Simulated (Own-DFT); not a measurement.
# Strain and stress in 4H SiC, 72 atoms (C36Si36)

Calculated results; nothing here was measured. They come from Own-DFT, an in-house plane-wave density functional program, since retired, whose code no person has reviewed. Each row is one single-point run on a periodic cell that was not relaxed, without spin or spin-orbit coupling.

Settings of every run: PBE; PseudoDojo norm-conserving scalar-relativistic files; cutoff 42 hartree; 4 x 4 x 3 k mesh centred on Gamma; Fermi-Dirac smearing of 0.1 eV.

Known limits: forces on such cells passed a denser k mesh, each cell not checked; stress not checked against mesh or cutoff.

Unstrained cell vectors in Å: (9.248, 0.000, 0.000); (-4.624, 8.009, 0.000); (0.000, 0.000, 10.068). The unstrained cell has measured lattice constants (interpolated for alloys), not those of this functional. That, the random moves and any unrelaxed bonds set the pressure at no strain. Each run strains this cell uniformly, with the atoms carried along. Every atom was also moved at random, by a Gaussian of width 0.05 Å on each axis. Strain is the symmetric tensor, in per cent. Stress is positive in tension, and the pressure is minus a third of its trace.

| run | e_xx (%) | e_yy (%) | e_zz (%) | e_yz (%) | e_xz (%) | e_xy (%) | s_xx (GPa) | s_yy (GPa) | s_zz (GPa) | s_yz (GPa) | s_xz (GPa) | s_xy (GPa) | P (GPa) | E (meV/atom) |
|---|---|---|---|---|---|---|---|---|---|---|---|---|---|---|
| 1 | 0.06 | 0.76 | 0.26 | 1.79 | 1.57 | 1.51 | -4.26 | -0.89 | -3.22 | 5.93 | 4.94 | 5.88 | 2.79 | 11.2 |
| 2 | 1.23 | 1.65 | 1.80 | -0.43 | 1.86 | -0.36 | 1.01 | 5.77 | 3.62 | -1.55 | 7.00 | -0.75 | -3.47 | 37.2 |
| 3 | -0.10 | 0.06 | -1.14 | 0.44 | -1.20 | 1.98 | -4.57 | -6.74 | -13.71 | 2.45 | -4.25 | 9.73 | 8.34 | 18.2 |
| 4 | 1.65 | 1.53 | -0.81 | 0.05 | -0.98 | -0.76 | 5.28 | 4.81 | -10.46 | 0.19 | -3.35 | -3.04 | 0.12 | 0.0 |
| 5 | 0.85 | -1.52 | 0.66 | -0.81 | -1.72 | 0.04 | -2.79 | -13.41 | -2.44 | -3.58 | -6.47 | 1.32 | 6.21 | 39.7 |
| 6 | 1.56 | 1.03 | -1.48 | -1.75 | 1.40 | 1.50 | 2.65 | 1.36 | -13.16 | -4.81 | 4.61 | 6.88 | 3.05 | 27.5 |
| 7 | 1.43 | -1.24 | -1.61 | -1.08 | -0.25 | -0.75 | 0.48 | -12.73 | -14.57 | -3.72 | -0.52 | -4.77 | 8.94 | 31.1 |
| 8 | -0.97 | -0.52 | -1.74 | -0.86 | 0.32 | -1.75 | -11.60 | -11.08 | -17.24 | -3.82 | 2.00 | -9.23 | 13.31 | 30.4 |
| 9 | 0.94 | 1.18 | -0.93 | -1.23 | -0.44 | 1.42 | 0.75 | 1.33 | -11.82 | -4.91 | -0.83 | 6.20 | 3.24 | 25.1 |
| 10 | -1.65 | -1.78 | -1.52 | 0.67 | -1.17 | 0.10 | -17.99 | -17.08 | -18.99 | 2.22 | -3.94 | -0.31 | 18.02 | 56.9 |
| 11 | -0.30 | -1.22 | -0.82 | 0.27 | 0.30 | 1.70 | -8.70 | -11.44 | -13.02 | 0.90 | 0.97 | 8.94 | 11.05 | 24.6 |
| 12 | 0.88 | -1.25 | -1.44 | -0.30 | -0.65 | 1.42 | -0.80 | -10.91 | -17.34 | -1.53 | -2.50 | 5.85 | 9.68 | 18.0 |
| 13 | -0.70 | 1.64 | 1.08 | -1.99 | 0.37 | -1.53 | -6.47 | 2.12 | 1.44 | -6.46 | 1.57 | -7.55 | 0.97 | 12.7 |
| 14 | -1.54 | -1.70 | -1.46 | 0.24 | -0.27 | -1.85 | -17.93 | -15.27 | -19.46 | 0.92 | -1.04 | -10.33 | 17.55 | 58.4 |
| 15 | -1.53 | 0.25 | -1.44 | 1.88 | 0.53 | 1.26 | -13.99 | -3.97 | -19.64 | 5.95 | 2.46 | 6.62 | 12.53 | 54.9 |
| 16 | -1.66 | 1.01 | -1.63 | 1.84 | -0.54 | -1.67 | -14.31 | -1.41 | -18.62 | 6.63 | -2.15 | -8.19 | 11.45 | 48.9 |
| 17 | -1.31 | 0.05 | -0.90 | -1.25 | 1.12 | 0.28 | ? | ? | ? | ? | ? | ? | ? | ? |

E is the free energy for each atom above the lowest run shown.

## Worked fit

Each stress component was fitted by least squares to a constant and the strains of the runs shown, as fractions, with shears doubled. Shear strains stay in the fit of a normal stress only where such slopes are resolved. The slopes, in GPa:

```
stress,at no strain,per e_xx,per e_yy,per e_zz,scatter
s_xx,-5.9,558 ± 26,117 ± 26,-4 ± 31,1.18
s_yy,-5.4,75 ± 25,551 ± 25,23 ± 29,1.11
s_zz,-7.1,106 ± 35,44 ± 35,614 ± 41,1.57
```

Each shear stress against twice its own strain: yz 167 ± 9, xz 177 ± 7, xy 246 ± 9 GPa. These are stiffnesses along x, y and z of the frame in which the cell vectors are given, which need not be the crystal's axes. The atoms are held to the strained lattice; where symmetry lets them move under strain, relaxing them would lower some slopes. The table should be nearly symmetric about its diagonal, and what it lacks of that shows the noise. A ninth of its sum, 231 ± 5 GPa, estimates the bulk modulus near the mean pressure of these runs, 7.7 GPa, so it lies above the value at zero pressure.

## Withheld run

Question: what normal stresses and pressure should run 17 give?

The fit gives s_xx = -13.1, s_yy = -6.3, s_zz = -14.0 and P = 11.1 GPa. The calculation gave -11.62, -5.60, -12.92 and P = 10.05 GPa.
